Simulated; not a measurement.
## Calculated field gradients at the nuclei for CsTlF₄

The cell is a Materials Project structure (computed, not necessarily an observed phase).

```cif
data_CsTlF4
_symmetry_space_group_name_H-M 'Pbcm'
_symmetry_Int_Tables_number 57
_cell_length_a 6.5644
_cell_length_b 8.4582
_cell_length_c 8.5416
_cell_angle_alpha 90.000
_cell_angle_beta 90.000
_cell_angle_gamma 90.000
loop_
_atom_site_label
_atom_site_type_symbol
_atom_site_symmetry_multiplicity
_atom_site_Wyckoff_symbol
_atom_site_fract_x
_atom_site_fract_y
_atom_site_fract_z
Cs Cs 4 d 0.4834 0.8022 0.2500
Tl Tl 4 a 0.0000 0.0000 0.5000
F9 F 8 e 0.7055 0.9324 0.5563
F13 F 4 d 0.9025 0.9798 0.2500
F17 F 4 c 0.8821 0.2500 0.5000
```

One atom of each set is listed.

Level of theory: DFT, PBE, plane waves and PAW, scalar-relativistic, 420 eV cutoff, Γ-centred 3×3×3 k-points, Fermi–Dirac smearing 0.02 eV.

V_zz is the principal component of the electric field gradient with the largest magnitude, η = (V_xx − V_yy)/V_zz and C_Q = eQV_zz/h.

Cs-133: I = 7/2, Q = -3.430 mb. Quadrupole moments are those of Pyykkö's year-2017 table.

```tsv
site	atoms	first shell	V_zz (10²¹ V/m²)	η	C_Q (MHz)
Cs	4	9 F at 2.97–3.24 Å; also 1 F at 3.72 Å	5.46	0.54	-0.453
Tl	4	6 F at 2.07–2.25 Å	-25.5	0.11	–
F9	8	1 Tl at 2.07 Å; also 3 Cs at 2.97–3.19 Å	15.01	0.03	–
F13	4	2 Tl at 2.24 Å, angle 146°; also 1 Cs at 3.13 Å	11.96	0.23	–
F17	4	2 Tl at 2.25 Å, angle 140°; also 2 Cs at 3.24 Å	11.11	0.29	–
```

At F13 and F17 V_zz runs parallel to the line that joins its two neighbours (within 1°) in each case. At F9 V_zz points along its bond to Tl (within 1°).

Tl, F have no stable isotope with a ground-state quadrupole moment in the table, so no C_Q is given.

The largest force is 0.3 eV/Å, so the atoms aren't at the calculated equilibrium and relaxing them would move these values. Spin–orbit coupling is left out, which by the program's warning shifts gradients at and beside heavy atoms such as Tl by some per cent, and by up to a factor of two.

Cost: the run behind this (24 atoms in its input) took 41 s on one thread of Arm Neoverse V2. Launch command: `dft run input.yaml --threads 1 --pin off --max-ram 2560MiB --backend cpu --events-out ev --progress --plain --runs-dir out`. The host was shared with other jobs. The program was a development build.
